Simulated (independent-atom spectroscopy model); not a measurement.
# X-ray reflectivity of HfN / MgF₂ / CaF₂ / SrTiO₃

Calculated: specular X-ray reflectivity by Parratt recursion with Névot-Croce roughness and Henke factors; no beam divergence or background; θ is the grazing angle of incidence, not 2θ. Photon energy 8047.8 eV; layers from the top.

```csv
layer,density (g/cm³),thickness (nm),roughness of its top (nm)
HfN,12.29,3.95,0.25
MgF₂,3,2.82,0.43
CaF₂,2.89,14.9,0.32
SrTiO₃,5.12,substrate,0.31
```

(θ (°), log₁₀ R): (0.100, -0.02), (0.150, -0.03), (0.200, -0.04), (0.250, -0.07), (0.300, -0.16), (0.350, -0.36), (0.400, -0.67), (0.450, -0.63), (0.500, -0.74), (0.550, -1.00), (0.600, -1.14), (0.650, -1.17), (0.700, -1.33), (0.750, -1.61), (0.800, -1.78), (0.850, -1.83), (0.900, -2.02), (0.950, -2.39), (1.000, -2.69), (1.050, -2.73), (1.100, -2.98), (1.150, -3.73), (1.200, -3.73), (1.250, -3.42), (1.300, -3.61), (1.350, -3.62), (1.400, -3.25), (1.450, -3.14), (1.500, -3.26), (1.550, -3.34), (1.600, -3.22), (1.650, -3.18), (1.700, -3.31), (1.750, -3.49), (1.800, -3.49), (1.850, -3.47), (1.900, -3.62), (1.950, -3.90), (2.000, -4.00), (2.050, -3.97), (2.100, -4.14), (2.150, -4.56), (2.200, -4.63), (2.250, -4.48), (2.300, -4.63), (2.350, -4.93), (2.400, -4.67), (2.450, -4.48), (2.500, -4.57), (2.550, -4.70)

The reflectivity stays below one half from 0.35° on. Away from its ends the grid shows 8 minima deeper than 0.02 in log₁₀ R, and log₁₀ R is -4.7 at 2.55°.
